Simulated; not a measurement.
Below is a relaxed structure of NdSbO₄. The cell was found from a structure generator's guess, not taken from experiment.

These are results of an electronic-structure code, DFT PBE, scalar-relativistic, plane waves, PAW, and for the lanthanide a 4f-in-core norm-conserving potential, not measurements. Cutoff 660 eV, Γ-centred mesh, Gaussian smearing, no spin polarisation.

```xyz
6
Lattice="3.7968 0.0000 0.0000 -1.8984 3.2882 0.0000 0.0000 0.0000 6.1072" Properties=species:S:1:pos:R:3 pbc="T T T"
Nd    0.0000    0.0000    0.0000
Sb    0.0000    0.0000    3.0536
O     0.0000    2.1921    1.5211
O     1.8984    1.0961    1.5211
O     1.8984    1.0961    4.5861
O     0.0000    2.1921    4.5861
```

Formation energies are uncorrected and refer to the elements' standard structures at the same level (O₂ as a molecule).

Question: Find its symmetry and describe it.

Answer: P6/mmm (No. 191). Conventional cell: a = 3.797 Å, c = 6.107 Å. Nd is surrounded by 12 O at 2.67 Å and 2 Sb at 3.05 Å; Sb has 12 O at 2.67 Å and 2 Nd at 3.05 Å; O is surrounded by 3 O at 2.19 Å, 3 Nd at 2.67 Å and 3 Sb at 2.67 Å.

Question: How far does it lie from the elements in energy?

Answer: −0.83 eV/atom.

Question: Is it a metal?

Answer: Yes, bands cross the Fermi level on the 12×12×6 mesh.

The last run used a 12×12×6 mesh (in the run's order of axes) for its 6-atom cell and Gaussian smearing of 0.10 eV. These runs have no spin–orbit coupling, which can matter for Sb. Symmetry constrained the relaxation, so the result can be a saddle point. Another cell of NdSbO4 relaxed alike, in P4/mmm, lies 1.07 eV/atom lower, so this cell isn't the stable form at this level.

The lanthanide is trivalent by construction, without f bands, f moments or other valences. The reference runs of the other elements, and any phases without the lanthanide, used 420 eV, which shifts energies against them by under 10 meV/atom. The lanthanide's reference is the lowest of its hcp, dhcp and fcc cells.

Wall-clock times with 6 atoms in the input, where recorded: PBE single point, 13 s; PBE cell relaxation (3 runs), 2 to 2.4 min each. They ran on one thread of Intel Xeon at 2.7 GHz. Launch command: `dft run input.yaml --threads 1 --pin off --max-ram 2560MiB --backend cpu --events-out ev --progress --plain --runs-dir out`. The times give a sense of scale, and aren't a controlled comparison. The hosts were shared with other jobs. The program was a development build.
